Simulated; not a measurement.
LiBr (rock salt, Fm-3m) at seven volumes, plane-wave PAW HSE06, scaled uniformly. One row is withheld.

| V (Å³/atom) | P (GPa) | gap on the k-mesh (eV) |
|---|---|---|
| 18.654 | 3.14 | 6.71 |
| 19.268 | 1.92 | 6.54 |
| 19.883 | 0.88 | 6.38 |
| 20.498 | 0.00 | 6.23 |
| 21.113 | ? | ? |
| 21.728 | -1.39 | 5.96 |
| 22.343 | -1.93 | 5.85 |

Question: Fit the shown pressures and predict the withheld one.

Answer: P = (3/2)B₀(x^(7/2) − x^(5/2))[1 + (3/4)(B′ − 4)(x − 1)] with x = (V₀/V)^(2/3). Least squares on the six rows gives V₀ = 20.497 Å³/atom, B₀ = 27.1 GPa, B′ = 4.40. At V = 21.113, x = 0.9805 and P = -0.75 GPa. The run itself gave -0.75 GPa.

Question: Do the same for the gap.

Answer: A parabola in y = ln(V/V₀) gives E_g = 6.23 + (-4.8)y + (4)y² eV; at y = 0.0296 that is 6.09 eV. The run gave 6.09 eV.

The cell was relaxed with HSE06 under the symmetry of its start. Spin–orbit coupling is left out wherever it is not named.

Potentials: the later of the program's two PAW sets.
